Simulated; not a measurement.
A starting guess for CdS:

```yaml
crystal:
  lattice:
    - [0.00000, 2.92623, 2.92623]
    - [2.92623, 0.00000, 2.92623]
    - [2.92623, 2.92623, 0.00000]
  atoms:
    - { symbol: S, position: [0.75000, 0.75000, 0.75000] }
    - { symbol: Cd, position: [0.00000, 0.00000, 0.00000] }
```

### Question
What pressure does plane-wave PAW r²SCAN find here?

### Answer
0.8 GPa.

### Question
Cell and atoms are relaxed under the start's symmetry. What changes?

### Answer
The volume grows by 1.3 % and the energy changes by -1 meV/atom; space group F-43m. Structure at the end of this first relaxation, on a coarse k-mesh:
```yaml
crystal:
  lattice:
    - [0.00000, 2.93932, 2.93932]
    - [2.93932, 0.00000, 2.93932]
    - [2.93932, 2.93932, 0.00000]
  atoms:
    - { symbol: S, position: [0.75000, 0.75000, 0.75000] }
    - { symbol: Cd, position: [0.00000, 0.00000, 0.00000] }
```

The r²SCAN relaxation kept the symmetry of its start.

Potentials: the later of the program's two PAW sets.
